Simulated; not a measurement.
A scan (energy against volume; even scaling of the relaxed cell, symmetry kept) gave these values. Level of theory: PBEsol (plane waves to 420 eV, PAW, scalar-relativistic).

- Bulk modulus B₀ (third-order Birch-Murnaghan fit) = 373 GPa
- Pressure derivative B₀′ (fit) = 4.5
- Equilibrium volume of the fit = 10.43 Å³/atom

### Question
Of these crystals, all scanned alike, which one is it?
(A) W₃N₄ (space group Pm-3m)
(B) hypothetical Sc (diamond)
(C) SnS (rock salt)

### Answer
A, W₃N₄ (space group Pm-3m). The others have, for the bulk modulus: SnS 60.3 GPa, Sc 15.7 GPa

All were relaxed with their symmetry unable to fall. Sc is run without spin polarisation. Sc was placed on the diamond prototype; in this space group it isn't among the measured cells at hand, so it is a hypothetical phase, unless it forms under other conditions; the measured ambient cells at hand have space group No. 194. Spin-orbit coupling is left out. The relaxation of SnS began in P3_121 and ended in this group. This is one of several known forms of SnS; the measured ambient cells at hand have space group No. 62. W3N4 is run without spin polarisation.

(A scan under strain: stresses follow from slopes of the energy per volume, elastic moduli from its curvatures.)
